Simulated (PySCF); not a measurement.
## What different calculations give for BrCl2FGe (SMILES [F][Ge]([Cl])([Cl])[Br])

**Molecular properties.** Dipole moment: 1.15 D (CAM-B3LYP/def2-TZVP, PySCF) [1]. Dipole moment: 1.05 D (PBE/def2-TZVP, PySCF) [1]. Highest occupied level: -10.70 eV (CAM-B3LYP/def2-TZVP, PySCF) [1]. Highest occupied level: -7.99 eV (PBE/def2-TZVP, PySCF) [1]. Mean static polarisability: 69.5 bohr³ (CAM-B3LYP/def2-TZVP, PySCF) [1]. Mean static polarisability: 72.8 bohr³ (PBE/def2-TZVP, PySCF) [1]. Orbital gap: 9.05 eV (CAM-B3LYP/def2-TZVP, PySCF) [1]. Orbital gap: 4.40 eV (PBE/def2-TZVP, PySCF) [1].

[1] gas phase, geometry PBE-D3(BJ)/def2-SVP.

Levels differ between rows, so values are not all on one footing.
